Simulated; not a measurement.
Unnamed-code input:

Unnamed-code input:
```yaml
crystal:
  lattice:
    - [0.0, 3.59685, 3.59685]
    - [3.59685, 0.0, 3.59685]
    - [3.59685, 3.59685, 0.0]
  atoms:
    - { symbol: Bi, position: [0.0, 0.0, 0.0] }
    - { symbol: Bi, position: [0.25, 0.25, 0.25] }
kpoints:
  mp_grid: { grid: [8, 8, 8] }
basis: { xc_grid: 2 }
hamiltonian:
  xc: pbe
  pseudopotentials: { paw: { folder: ./paw }, kind: paw }
scf:
  occupations: { method: gaussian, width: 0.1 }
relax:
  f_tol: 0.02
  max_steps: 150
  cell: {}
output: { eigenvalues: true }
```

Output (shortened):

```
Relaxation: its limit of steps is 150 (relax.max_steps)
Pseudopotentials: kind: paw
Pseudopotential: Bi, paw, valence charge 15
Functional definition: PBE
Crystal: 2 atoms, lattice volume = 93.067 Å³
Basis set: ecut = 420 eV, 1837 PW (Γ), exchange–correlation on 72×72×72 points (8 copies of the dense FFT grid, shifted against one another)
Bands: 19, of which v1, the nominal top of the filled ones, is band 15 counted from 1 (14 counted from 0)
Symmetry: 48 space group operations
Space group: Fd-3m (ITA 227), of the structure as read, at distance tolerance 4.5e-5 Å
k-points: 29 of 512
Initial density: superposition of atomic densities (chi_scale 0.1, normalization cell)
Initial wavefunctions: pseudopotential atomic-orbital guess
Eigensolver: davidson
Functional: x = pbe(κ = 0.804, μ = 0.2195149727645171), c = pbe(β = 0.06672455060314922)
SCF iter   1: F=—  HF=-24798.075354 eV  |F-HF|=—  |Δ(HF+E_count)|=         —  Δρ=1.02e-2  dr2=1.25e-1  ethr=3.10e-3  ⟨swp⟩=6.1  Hψ=2791  notcnv=0
all-band conjugate gradients solve this SCF's bands
preconditioner: auto → none
SCF iter   2: F=—  HF=-24798.059336 eV  |F-HF|=—  |Δ(HF+E_count)|=   1.60e-2  Δρ=4.80e-3  dr2=2.48e-2  ethr=4.16e-4  ⟨swp⟩=1.1  Hψ=786  notcnv=0
SCF iter   3: F=—  HF=-24798.058116 eV  |F-HF|=—  |Δ(HF+E_count)|=   1.22e-3  Δρ=7.98e-4  dr2=3.22e-4  ethr=8.26e-5  ⟨swp⟩=2.7  Hψ=1007  notcnv=0
SCF iter   4: F=—  HF=-24798.057991 eV  |F-HF|=—  |Δ(HF+E_count)|=   1.25e-4  Δρ=2.51e-4  dr2=2.43e-5  ethr=1.07e-6  ⟨swp⟩=2.0  Hψ=988  notcnv=0
SCF iter   5: F=—  HF=-24798.058023 eV  |F-HF|=—  |Δ(HF+E_count)|=   3.20e-5  Δρ=3.96e-5  dr2=1.50e-6  ethr=8.11e-8  ⟨swp⟩=2.5  Hψ=846  notcnv=0
SCF iter   6: F=-24798.058023 eV  HF=-24798.058023 eV  |F-HF|=1.04e-8  |Δ(HF+E_count)|=   2.99e-7  Δρ=5.71e-6  dr2=2.77e-8  ethr=3.33e-10  ⟨swp⟩=7.1  Hψ=2846  notcnv=0
SCF 1 converged in 6 iterations: F = -24798.058023 eV  dr2 = 2.77e-8
relax step   1: F+E_penalty+E_count = -24798.05802292 eV  Δ(F+E_penalty+E_count) = +0.000e0 eV  max|allowed force component| = 1.850e-17 eV/Å  Δτ_max = 0.0000 Å  P = +1.367 GPa  Ω = 93.067 Å³  (6 SCF iters, dr2 threshold 1.00e-7 eV, accepted)
density extrapolation: transplant  |δρ|_rms = 9.560e-3 e/Å³  SAD shift = 3.149e-2 e/Å³
Crystal: 2 atoms, lattice volume = 98.171 Å³
Basis set: ecut = 420 eV, 1917 PW (Γ), exchange–correlation on 72×72×72 points (8 copies of the dense FFT grid, shifted against one another)
Initial density: handed on by an earlier stage of this run
Initial wavefunctions: those handed on with the density
iter 1 solved again at ethr=2.18e-6 eV; its pass at ethr=3.10e-3 eV (dr2=6.55e-4 eV) is discarded
SCF iter   1: F=—  HF=-24798.073672 eV  |F-HF|=—  |Δ(HF+E_count)|=         —  Δρ=4.90e-4  dr2=5.05e-4  ethr=2.18e-6  ⟨swp⟩=2.4  Hψ=3755  notcnv=0
preconditioner: auto → none
SCF iter   2: F=—  HF=-24798.073626 eV  |F-HF|=—  |Δ(HF+E_count)|=   4.61e-5  Δρ=2.29e-4  dr2=7.83e-5  ethr=1.68e-6  ⟨swp⟩=1.1  Hψ=563  notcnv=0
SCF iter   3: F=—  HF=-24798.073622 eV  |F-HF|=—  |Δ(HF+E_count)|=   4.20e-6  Δρ=4.86e-5  dr2=2.30e-6  ethr=2.61e-7  ⟨swp⟩=2.9  Hψ=999  notcnv=0
SCF iter   4: F=-24798.073622 eV  HF=-24798.073622 eV  |F-HF|=5.33e-8  |Δ(HF+E_count)|=   2.85e-8  Δρ=1.36e-5  dr2=9.47e-8  ethr=6.67e-10  ⟨swp⟩=7.1  Hψ=2958  notcnv=0
SCF 2 converged in 4 iterations: F = -24798.073622 eV  dr2 = 9.47e-8
relax step   2: F+E_penalty+E_count = -24798.07362168 eV  Δ(F+E_penalty+E_count) = -1.560e-2 eV  max|allowed force component| = 5.181e-16 eV/Å  Δτ_max = 0.0000 Å  P = -0.291 GPa  Ω = 98.171 Å³  energy of the carried Pulay correction = -2.820e-4 eV  (4 SCF iters, dr2 threshold 2.00e-7 eV, accepted)
density extrapolation: transplant  |δρ|_rms = 9.311e-3 e/Å³  SAD shift = 5.582e-3 e/Å³
Crystal: 2 atoms, lattice volume = 97.235 Å³
iter 1 solved again at ethr=1.52e-7 eV; its pass at ethr=3.10e-3 eV (dr2=4.55e-5 eV) is discarded
SCF iter   1: F=—  HF=-24798.074595 eV  |F-HF|=—  |Δ(HF+E_count)|=         —  Δρ=8.40e-5  dr2=1.54e-5  ethr=1.52e-7  ⟨swp⟩=3.0  Hψ=3259  notcnv=0
preconditioner: auto → none
SCF iter   2: F=—  HF=-24798.074591 eV  |F-HF|=—  |Δ(HF+E_count)|=   4.87e-6  Δρ=3.72e-5  dr2=2.22e-6  ethr=5.12e-8  ⟨swp⟩=1.1  Hψ=553  notcnv=0
SCF iter   3: F=-24798.074590 eV  HF=-24798.074590 eV  |F-HF|=1.82e-9  |Δ(HF+E_count)|=   1.02e-7  Δρ=7.02e-6  dr2=3.95e-8  ethr=6.67e-10  ⟨swp⟩=4.1  Hψ=2633  notcnv=0
SCF 3 converged in 3 iterations: F = -24798.074590 eV  dr2 = 3.95e-8
relax step   3: F+E_penalty+E_count = -24798.07459042 eV  Δ(F+E_penalty+E_count) = -9.687e-4 eV  max|allowed force component| = 6.338e-16 eV/Å  Δτ_max = 0.0000 Å  P = -0.021 GPa  Ω = 97.235 Å³  energy of the carried Pulay correction = -2.314e-4 eV  (3 SCF iters, dr2 threshold 2.00e-7 eV, accepted)
Crystal: 2 atoms, lattice volume = 97.235 Å³
Initial wavefunctions: pseudopotential atomic-orbital guess (no wavefunctions were taken with the density)
iter 1 solved again at ethr=2.92e-7 eV; its pass at ethr=3.10e-3 eV (dr2=8.76e-5 eV) is discarded
SCF iter   1: F=—  HF=-24798.073159 eV  |F-HF|=—  |Δ(HF+E_count)|=         —  Δρ=1.76e-4  dr2=1.24e-6  ethr=2.92e-7  ⟨swp⟩=3.7  Hψ=4550  notcnv=0
preconditioner: auto → none
SCF iter   2: F=—  HF=-24798.074415 eV  |F-HF|=—  |Δ(HF+E_count)|=   1.26e-3  Δρ=8.80e-5  dr2=2.05e-7  ethr=4.14e-9  ⟨swp⟩=2.4  Hψ=782  notcnv=0
SCF iter   3: F=—  HF=-24798.074777 eV  |F-HF|=—  |Δ(HF+E_count)|=   3.62e-4  Δρ=3.08e-5  dr2=3.65e-8  ethr=6.82e-10  ⟨swp⟩=3.1  Hψ=1074  notcnv=0
SCF iter   4: F=—  HF=-24798.074827 eV  |F-HF|=—  |Δ(HF+E_count)|=   4.91e-5  Δρ=4.38e-6  dr2=2.77e-9  ethr=1.22e-10  ⟨swp⟩=2.1  Hψ=700  notcnv=0
SCF iter   5: F=—  HF=-24798.074827 eV  |F-HF|=—  |Δ(HF+E_count)|=   9.27e-7  Δρ=2.24e-7  dr2=4.27e-11  ethr=9.22e-12  ⟨swp⟩=2.0  Hψ=992  notcnv=0
SCF iter   6: F=-24798.074827 eV  HF=-24798.074827 eV  |F-HF|=0.00e0  |Δ(HF+E_count)|=  9.31e-10  Δρ=3.39e-8  dr2=3.30e-12  ethr=1.00e-12  ⟨swp⟩=6.3  Hψ=2332  notcnv=0
SCF 4 converged in 6 iterations: F = -24798.074827 eV  dr2 = 3.30e-12
relax step   4: F+E_penalty+E_count = -24798.07482744 eV  Δ(F+E_penalty+E_count) = -2.370e-4 eV  max|allowed force component| = 6.291e-16 eV/Å  Δτ_max = 0.0000 Å  P = -0.021 GPa  Ω = 97.235 Å³  stress off target by 2.11e-2 GPa  SCF on the basis re-selected at this cell (its energy is not comparable with the rows above)  (6 SCF iters)
basis re-selected at this cell: Δ(F+E_penalty+E_count) = -2.370e-4 eV, ΔP = +0.000 GPa vs the last step
the relaxation is at rest under the 48 symmetry operations that the run kept from its start: a minimum is not shown …
SCF converged after 6 iterations
Free energy (F): -24798.074827 eV
Harris-Foulkes:  -24798.074827 eV  (|F-HF|=0.00e0)
Internal energy: -24798.070083 eV  (E = F + TS)
E sigma→0 (E₀):  -24798.072455 eV
Entropy (-TS):   -0.004744 eV (-2.372 meV/atom)
Fermi energy:    5.943063 eV
--- Per-component energies (eV) ---
  E_band       = -328.029701
  E_kinetic    = 506.494429
  E_local      = -3401.341468  (includes V_loc(G=0)·N_el)
  E_nonlocal   = 815.648639
  E_hartree    = 1299.895898
  E_xc         = -301.721258
  E_vxc        = -260.060609  (∫ρ·V_xc dr)
  E_paw        = -21326.097612  (= ΣΔE_a)
  E_vpaw       = -588.562972  (= ΣTr[D̂ρ^β])
  E_aug_tail   = 0.000404  (compensation charges beyond the density's cutoff)
  E_ewald      = -2390.949115
  E_smearing   = -0.004744  (= −TS)
  E_closure    = 0.000000  (closes the sum)
  Σ components = -24798.074827   (vs F -24798.074827, Δ=0.00e0)
  [band-id]    e_kinetic+e_local+e_nonlocal+2·e_hartree+e_vxc+e_vpaw+e_augmentation_tail = -328.029782   (vs E_band -328.029701, Δ=-8.05e-5)
--- Forces (eV/Å), atoms counted from 1 ---
  atom   1  Bi     0.00000000     0.00000000     0.00000000
  atom   2  Bi     0.00000000     0.00000000     0.00000000
  max |Σ_I F_I| component: 8.33e-17 eV/Å
--- Stress (GPa, compression-positive) ---
       -0.021144       0.000000       0.000000
        0.000000      -0.021144       0.000000
        0.000000       0.000000      -0.021144
  P = ⅓ Tr σ = -0.0211 GPa (-0.211 kbar)
  The stress holds the Pulay correction. Without it, at fixed plane waves, as pw.x and ABINIT print it: P = -0.0298 GPa
  The stress includes an estimate of the error left by incomplete SCF convergence (largest component 0.0000 GPa).
--- Band table (eV; the first three rows and the last of 29) ---
  k-point 0: bands = ["-16.8069", "-16.8069", "-16.8069", "-16.7681", "-16.7681", "-16.6131", "-16.6131", "-16.6003", "-16.6003", "-16.6003", "-6.3967", "-1.9175", "4.6853", "4.6853", "4.6853", "6.8433", "6.8433", "6.8433", "9.2896"]
  k-point 1: bands = ["-16.8118", "-16.8118", "-16.8045", "-16.7613", "-16.7613", "-16.6229", "-16.6229", "-16.6033", "-16.5919", "-16.5919", "-6.3062", "-2.1309", "4.5097", "4.5288", "4.5288", "7.0125", "7.0637", "7.0637", "9.8858"]
  k-point 2: bands = ["-16.8196", "-16.8196", "-16.7985", "-16.7490", "-16.7490", "-16.6355", "-16.6355", "-16.6108", "-16.5826", "-16.5826", "-6.0529", "-2.6592", "4.1034", "4.2359", "4.2359", "7.4815", "7.4815", "7.7414", "10.8516"]
  k-point 28: bands = ["-16.8427", "-16.8427", "-16.7259", "-16.7259", "-16.6926", "-16.6926", "-16.6717", "-16.6717", "-16.5570", "-16.5570", "-4.5996", "-4.5996", "2.8668", "2.8668", "6.5352", "6.5352", "8.8375", "8.8375", "12.1028"]
  band table: 19 of 19 bands, residual norms ≤ 1.0e-3 eV
--- Relaxed structure (3 steps of the walk, 3 accepted, 1 SCFs on fresh bases) ---
  F+E_penalty+E_count = -24798.07482744 eV   max|allowed force component| = 6.291e-16 eV/Å   (the final SCF, on the basis selected at the relaxed cell)
to start a new deck from the relaxed geometry:
  cell:  # Å, volume = 97.2353 Å³
    - [0.0, 3.6497631555238557, 3.6497631555238557]
    - [3.6497631555238557, 0.0, 3.6497631555238557]
    - [3.6497631555238557, 3.6497631555238557, 0.0]
  atoms:
    - { symbol: Bi, position: [0.0, 0.0, 0.0] }
    - { symbol: Bi, position: [0.24999999999999997, 0.24999999999999997, 0.24999999999999997] }
```

Cost: around 7 core-seconds (rough) on shared cores.

The start of the workflow was typed in or built on a structure type; neither database checked (COD, Materials Project) lists it. It is not the phase usual at ambient conditions (space group No. 166). The cell was relaxed with PBE under the symmetry of its start; whether a distortion lowers the energy is not shown. Scalar-relativistic: spin–orbit coupling is off unless named, which matters more the heavier the elements.

Potentials: the earlier of the program's two PAW sets.

The unnamed code is a plane-wave DFT program.
